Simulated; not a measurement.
An input:

Input:
```yaml
crystal:
  lattice:
    - [2.7400001704, 0.0, 0.0]
    - [-1.3700000852, 2.372909754, 0.0]
    - [0.0, 0.0, 4.39496]
  atoms:
    - { symbol: Tc, position: [0.3333333333, 0.6666666667, 0.75] }
    - { symbol: Tc, position: [0.6666666667, 0.3333333333, 0.25] }
kpoints:
  mp_grid: { grid: [14, 14, 8] }
basis: { xc_grid: 2 }
hamiltonian:
  xc: lda
  pseudopotentials: { kind: paw }
scf:
  occupations: { method: gaussian, width: 0.1 }
relax:
  f_tol: 0.02
  max_steps: 150
  cell: {}
output: { eigenvalues: true }
```

**Question.** How many symmetry operations and irreducible k-points will the run report?

**Answer.** 24 operations, 120 of 1568 k-points.

**Question.** With a cutoff of 500 eV, how many plane waves at Γ?

**Answer.** 713.

It took very roughly 30 core-seconds on shared server cores.

Space group P6_3/mmc (hcp (Mg type)). The cell was relaxed with LDA under the symmetry of its start. No spin polarisation was allowed.

Potentials: the later of the program's two PAW sets.

The program is a plane-wave DFT code.
